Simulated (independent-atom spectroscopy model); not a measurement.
**X-ray reflectivity of SiO₂ / SiC**

Model calculation of the specular X-ray reflectivity by Parratt recursion with Névot-Croce roughness and Henke factors; no beam divergence or background; θ is the grazing angle of incidence, not 2θ. Photon energy 6930.3 eV; layers from the top.

| layer | density (g/cm³) | thickness (nm) | roughness of its top (nm) |
| --- | --- | --- | --- |
| SiO₂ | 2 | 31.7 | 0.45 |
| SiC | 3.21 | substrate | 0.81 |

```
θ (°)  log₁₀ R
 0.09    -0.01
 0.13    -0.01
 0.17    -0.02
 0.21    -0.03
 0.25    -0.10
 0.29    -0.13
 0.33    -1.58
 0.37    -1.49
 0.41    -1.47
 0.45    -2.35
 0.49    -2.58
 0.53    -2.10
 0.57    -2.40
 0.61    -3.56
 0.65    -2.83
 0.69    -2.65
 0.73    -3.07
 0.77    -3.92
 0.81    -3.19
 0.85    -3.11
 0.89    -3.57
 0.93    -4.13
 0.97    -3.53
 1.01    -3.50
 1.05    -3.98
 1.09    -4.34
 1.13    -3.85
 1.17    -3.85
 1.21    -4.30
 1.25    -4.56
 1.29    -4.15
 1.33    -4.16
 1.37    -4.58
 1.41    -4.78
 1.45    -4.44
 1.49    -4.46
 1.53    -4.83
 1.57    -4.99
 1.61    -4.71
 1.65    -4.73
 1.69    -5.06
 1.73    -5.19
 1.77    -4.97
 1.81    -4.99
 1.85    -5.28
 1.89    -5.39
 1.93    -5.22
 1.97    -5.25
 2.01    -5.49
 2.05    -5.59
 2.09    -5.47
 2.13    -5.49
 2.17    -5.69
 2.21    -5.79
 2.25    -5.70
 2.29    -5.73
 2.33    -5.90
 2.37    -5.99
 2.41    -5.94
 2.45    -5.96
```

The reflectivity stays below one half from 0.33° on. Away from its ends the grid shows 14 minima deeper than 0.02 in log₁₀ R, and log₁₀ R is -6.0 at 2.45°.
